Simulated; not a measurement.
CsI (CsCl type, space group No. 221) at seven volumes, plane-wave PAW PBE, scaled uniformly. One row is withheld.

| V (Å³/atom) | P (GPa) | gap on the k-mesh (eV) |
|---|---|---|
| 46.234 | 1.18 | 3.99 |
| 47.759 | ? | ? |
| 49.283 | 0.32 | 3.78 |
| 50.807 | 0.00 | 3.69 |
| 52.331 | -0.27 | 3.60 |
| 53.855 | -0.50 | 3.52 |
| 55.380 | -0.68 | 3.45 |

Problem. Fit the shown pressures and predict the withheld one.

Solution. P = (3/2)B₀(x^(7/2) − x^(5/2))[1 + (3/4)(B′ − 4)(x − 1)] with x = (V₀/V)^(2/3). Least squares on the six rows gives V₀ = 50.795 Å³/atom, B₀ = 9.8 GPa, B′ = 5.13. At V = 47.759, x = 1.0419 and P = 0.71 GPa. The run itself gave 0.71 GPa.

Problem. Do the same for the gap.

Solution. A parabola in y = ln(V/V₀) gives E_g = 3.69 + (-3.0)y + (2)y² eV; at y = -0.0616 that is 3.88 eV. The run gave 3.88 eV.

Space group Pm-3m (CsCl type). Symmetry was held in the PBE relaxation. Spin–orbit coupling is left out wherever it is not named.

Potentials: the later of the program's two PAW sets.
